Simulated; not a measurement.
SrGa2:
```cif
data_Ga2Sr
_chemical_formula_sum 'Sr1 Ga2'
_space_group_name_H-M_alt 'P6/mmm'
_space_group_IT_number 191
_space_group_name_Hall '-P 6 2'
_cell_length_a 4.36805
_cell_length_b 4.36805
_cell_length_c 4.78238
_cell_angle_alpha 90.000
_cell_angle_beta 90.000
_cell_angle_gamma 120.000
loop_
_atom_site_label
_atom_site_type_symbol
_atom_site_symmetry_multiplicity
_atom_site_Wyckoff_symbol
_atom_site_fract_x
_atom_site_fract_y
_atom_site_fract_z
_atom_site_occupancy
Sr1 Sr 1 a 0.00000 0.00000 0.00000 1
Ga1 Ga 2 d 0.33333 0.66667 0.50000 1
```

Relaxed with PBE.

Decompose the optical modes at the zone centre into irreducible representations, and say which are infrared and Raman allowed.

Point group 6/mmm: Γ_opt = A2u + B1g + E1u + E2g. Infrared: A2u, E1u. Raman: E2g.

Assign frequencies (DFPT, PBE (plane waves, PAW)).

B1g 68, E1u 95, A2u 118, E2g 211 cm⁻¹.

Subscripts of B labels follow the axes of the standard setting.

The workflow started from a Materials Project entry (that database holds measured and hypothetical structures alike); the Crystallography Open Database copy checked does not list it. Its standing as an ambient phase is unchecked. The cell was relaxed with PBE under the symmetry of its start; of distortions, only those at the zone centre were tested. As this level gives no gap, phonon frequencies hold no LO–TO term and depend on the k-mesh and smearing (Fermi–Dirac, 0.1 eV here).

Potentials: the later of the program's two PAW sets.
